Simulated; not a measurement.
A distorted cell of YN (rock salt):

```yaml
crystal:
  lattice:
    - [0.00000, 4.85616, 4.85616]
    - [2.42808, 0.00000, 2.42808]
    - [2.42808, 2.42808, 0.00000]
  atoms:
    - { symbol: Y, position: [0.00000, 0.00000, 0.00000] }
    - { symbol: Y, position: [0.50000, 0.00000, 0.00000] }
    - { symbol: N, position: [0.25000, 0.47237, 0.51784] }
    - { symbol: N, position: [0.75000, 0.52763, 0.48216] }
```

Level of theory: PBEsol (plane waves to 420 eV, PAW, scalar-relativistic). k mesh 6×12×12 (Γ-centred), Fermi-Dirac smearing 0.05 eV. Compression counts positive. The relaxation of YN began in P3_121 and ended in this group. YN is run without spin polarisation. YN was relaxed with its symmetry unable to fall.

**Question.** Predict the force on every atom, in eV/Å.

**Answer.** 
| atom | Fx | Fy | Fz |
|---|---|---|---|
| Y1 | 0.000 | 0.000 | 0.000 |
| Y2 | 0.000 | 0.000 | 0.000 |
| N3 | 0.176 | -0.324 | 0.508 |
| N4 | -0.176 | 0.324 | -0.508 |

**Question.** What is the stress tensor (GPa)?

**Answer.** 
```
   0.09     0.00    -0.19
   0.00     0.35     0.28
  -0.19     0.28     0.89
```
The pressure, a third of the trace, is 0.44 GPa.

(A displaced cell: forces are minus the slopes of the energy, force constants its curvatures, and phonons follow from these.)
